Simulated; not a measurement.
Consider the following.

W₂N:
```xyz
3
Lattice="2.7977 0.0000 0.0000 -1.3988 2.4228 0.0000 0.0000 0.0000 5.3194" Properties=species:S:1:pos:R:3 pbc="T T T"
N      0.0000     0.0000     0.0000
W      0.0000     1.6152     1.4306
W      1.3988     0.8076     3.8888
```

This is the PBEsol-relaxed structure.

Question: All from the unnamed program at the PBEsol level (PAW), unless another level is named. Estimate the electronic character.

Answer: metallic (no gap).

Question: Predict the formation energy from the elements (no fitted shifts).

Answer: -0.039 eV/atom.

Question: Next, the density of states at the Fermi level?

Answer: 0.68 states/eV per atom (mean over ±0.08 eV).

Space group P-3m1 (anti-CdI2 type). A made-up cell: these elements were put on the sites of a structure type; neither database checked (COD, Materials Project) lists it. Whether it is the stable phase at ambient conditions was not checked. Symmetry was held in the PBEsol relaxation; of distortions, only those at the zone centre were tested. The run is not spin-polarised. With an odd number of electrons in the cell and no spin polarisation, the count alone makes it a metal. The references are the lowest solids computed at this level, not always the standard phases (solids in place of the gases). Scalar-relativistic: spin–orbit coupling is off unless named, which matters more the heavier the elements.

Potentials: the earlier of the program's two PAW sets. The files were generated under PBE; for other functionals the program regenerates the frozen cores, and for LDA and PBEsol the local potential too.
